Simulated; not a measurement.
SiO$_{2}$ in space group P3_221 (No. 154; Si on 3a, O on 6c) at seven volumes, r²SCAN (plane waves, PAW), shape and atoms relaxed at each. One row is withheld.

```csv
V (Å³/atom),P (GPa),gap on the k-mesh (eV)
11.480,?,?
11.859,2.81,6.84
12.237,1.27,6.72
12.616,0.00,6.61
12.994,-1.02,6.51
13.373,-1.92,6.40
13.751,-2.83,6.28
```

**Question.** Fit the shown pressures and predict the withheld one.

**Answer.** P = (3/2)B₀(x^(7/2) − x^(5/2))[1 + (3/4)(B′ − 4)(x − 1)] with x = (V₀/V)^(2/3). Least squares on the six rows gives V₀ = 12.628 Å³/atom, B₀ = 38.9 GPa, B′ = 4.14. At V = 11.480, x = 1.0656 and P = 4.52 GPa. The run itself gave 4.69 GPa.

**Question.** Do the same for the gap.

**Answer.** A parabola in y = ln(V/V₀) gives E_g = 6.61 + (-3.7)y + (-2)y² eV; at y = -0.0953 that is 6.95 eV. The run gave 6.96 eV.

The r²SCAN relaxation kept the symmetry of its start; phonons on a q-mesh show no instability.

Potentials: the earlier of the program's two PAW sets. The files were generated under PBE; for other functionals the program regenerates the frozen cores, and for LDA and PBEsol the local potential too.
